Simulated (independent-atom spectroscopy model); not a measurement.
Simulated ion backscattering from a thin film (Rutherford cross sections with L'Ecuyer screening, mean atomic weights, no energy loss or resonances); ideal resolution, and atoms about as light as the ion give no peak. Conditions: 2.3 MeV ⁴He ions, scattering angle 165°.

Question: Which composition gives this spectrum?

| energy (keV) | relative intensity |
| --- | --- |
| 1835 | 12.1 |
| 2108 | 100.0 |

In this model the signal per atom, relative to the largest, is 0.181 for the peak at 1835, 1.00 for the peak at 2108.

A. Ta₂Ga₃
B. Ta₃Ga₂
C. Ta₃Ga
D. Ta₃Ga₄

Answer: B. Assignments: 1835 Ga, 2108 Ta. Intensity over signal per atom gives Ga 12.1/0.181 ≈ 67, Ta 100.0/1.00 ≈ 100, in the ratio 2 : 3.
